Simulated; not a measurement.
**Metals for microwave surfaces, plasmonics and heat sinking**

Screening note. Surface loss at microwave frequencies, Drude damping in the near infrared and electronic heat conduction all follow from the resistivity and the plasma energy of a metal.

The yardstick is fcc Ag. Frequency 100 GHz, photon energy 1.2 eV, T = 300 K, Lorenz number 2.44×10⁻⁸ WΩ/K². All rows are cubic metals, run without spin polarisation.

**Data**

Where the numbers come from: resistivity, plasma energy, N(E_F): LDA, Boltzmann equation with harmonic phonons, 300 K, mean over directions.

Model: R_s = √(πfμ₀ρ) = 6.283 mΩ × √(f ρ); ħγ = ħε₀ω_p²ρ = 0.1345 meV × (ħω_p)² ρ; quality = ω/γ; κ_e = L₀T/ρ = 732/ρ.

| crystal | ρ (μΩ·cm) | ħω_p (eV) | N(E_F) (states/eV/atom) | surface resistance (mΩ) | damping ħγ (meV) | Drude quality | electronic κ (W/(m·K)) |
|---|---|---|---|---|---|---|---|
| bcc Ta | 12 | 9.4 | 1.23 | 220 | 143 | 8.4 | 61 |
| fcc Pt | 7.1 | 9.2 | 1.97 | 170 | 80.8 | 15 | 100 |
| bcc Mo | 5.3 | 9.1 | 0.58 | 140 | 59.0 | 20 | 140 |
| fcc Al | 2.4 | 12.5 | 0.39 | 97 | 50.4 | 24 | 310 |
| fcc Ca | 17 | 3.5 | 2.09 | 260 | 28.0 | 43 | 43 |
| fcc Au | 2.3 | 9.0 | 0.28 | 95 | 25.1 | 48 | 320 |
| fcc Ag, reference | 1.6 | 9.4 | 0.26 | 79 | 19.0 | 63 | 460 |
| fcc Cu | 1.6 | 9.3 | 0.29 | 79 | 18.6 | 65 | 460 |

Spin–orbit coupling is left out unless named.

**Worked example**

Worked for fcc Au:

R_s = 6.283 × √(100 × 2.3) = 95 mΩ; ħγ = 0.1345 × 9.0² × 2.3 = 25.1 meV; Drude quality: 1200/25.1 = 48; κ_e = 732/2.3 = 320 W/(m·K).

**Result**

Ranking by Drude quality, highest first: fcc Cu (65 ± 12) ≈ fcc Ag (63 ± 12) ≈ fcc Au (48 ± 9.0) ≈ fcc Ca (43 ± 8.1), fcc Al (24 ± 4.5) ≈ bcc Mo (20 ± 3.8), fcc Pt (15 ± 2.8), bcc Ta (8.4 ± 1.6). The ± follows from allowances picked for this note (resistivity 12 %, plasma energy 4 %, 12 % for the model), carried to first order and added in quadrature; ≈ joins neighbours closer than their two ± added in quadrature. At the edge of that rule, so that a last digit could turn the call: fcc Ag and fcc Au; bcc Mo and fcc Pt. On this figure 0 of 7 candidates do clearly better than the reference.

Wanted are high Drude quality and high plasma energy; no other row betters these on both counts: fcc Al (24, 12.5); fcc Ag (63, 9.4); fcc Cu (65, 9.3). The reference is on the front.

Resistivity rises with N(E_F) in these rows (rank correlation 0.93 over 8 rows). The usual reason: a high density of slow d states gives more final states to scatter into without carrying much current.

**Caveats**

The fcc Ca row is far off: the measured resistivity of calcium is several times lower, so its surface resistance, damping, κ_e and place in the ranking are not to be relied on, nor is its part in the trend with N(E_F). Only phonon scattering is included, so films lose more. Interband absorption, often the larger optical loss, is outside the Drude quality. Resistivities move by up to 12 % from half the mesh. The rows are a sample of cubic metals; oxides, V to Ni (no spin in these runs) and Tl, Pb, Bi were not drawn. Limits of the draw: cubic metals without O, V to Ni, Tl, Pb or Bi. As a rule kept out of such tables: 4f compounds, open-shell compounds run without a Hubbard term, cells found unstable in the tests at hand, cells close to a higher symmetry, and runs set to a pressure or over 12 % in volume from the crystal's fullest run.
